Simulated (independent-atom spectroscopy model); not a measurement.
Simulated ion backscattering from a thin film (Rutherford cross sections with L'Ecuyer screening, mean atomic weights, no energy loss or resonances); ideal resolution, and atoms about as light as the ion give no peak. Conditions: 2 MeV ⁴He ions, scattering angle 150°.

Q: Every element of the compound shows at least one peak. Which elements are present, and in what ratio?

| energy (keV) | relative intensity |
| --- | --- |
| 1231 | 3.4 |
| 1552 | 11.4 |
| 1698 | 100.0 |

In this model the signal per atom, relative to the largest, is 0.138 for the peak at 1231, 0.455 for the peak at 1552, 1.00 for the peak at 1698.

A: Zr₄CoP. Assignments: 1231 P, 1552 Co, 1698 Zr. Intensity over signal per atom gives P 3.4/0.138 ≈ 25, Co 11.4/0.455 ≈ 25, Zr 100.0/1.00 ≈ 100, in the ratio 1 : 1 : 4.
